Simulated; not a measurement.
In the unnamed program at the PBEsol level (PAW), PtC in the hexagonal phase (P-6m2; Pt on 1a, C on 1d) relaxes to a = 2.981 Å, c = 2.847 Å. C has 6 nearest neighbours from 2.23 Å (trigonal prismatic). Against the elements it lies at 1.49 eV/atom, with no fitted shifts.

Electronic character: metallic (no gap). Gap from PBEsol with spin–orbit coupling: none (metallic).

An equation-of-state fit gives a bulk modulus of 276 GPa. The relaxed-ion elastic constants in GPa are C11 = 356, C12 = 230, C13 = 215, C33 = 543, C44 = 52.6. The elastic constants imply a Debye temperature near 318 K. The highest mode at Γ lies at 303 cm^-1.

The start of the workflow was typed in or built on a structure type; neither database checked (COD, Materials Project) lists it. Whether it is the stable phase at ambient conditions was not checked. The cell was relaxed with PBEsol under the symmetry of its start. At this level the phase is dynamically unstable (imaginary phonons). No spin polarisation was allowed. Its formation energy is positive at this level, so the cell may be metastable or incomplete. As this level gives no gap, shear constants depend on the k-mesh and smearing (Fermi–Dirac, 0.1 eV here). As this level gives no gap, phonon frequencies hold no LO–TO term and depend on the k-mesh and smearing (Fermi–Dirac, 0.1 eV here). On the denser mesh and wider smearing of the elastic run this cell carries a stress of 0.3 GPa. The references are the lowest solids computed at this level, not always the standard phases. Spin–orbit coupling is left out wherever it is not named.

Potentials: the earlier of the program's two PAW sets. The files were generated under PBE; for other functionals the program regenerates the frozen cores, and for LDA and PBEsol the local potential too.
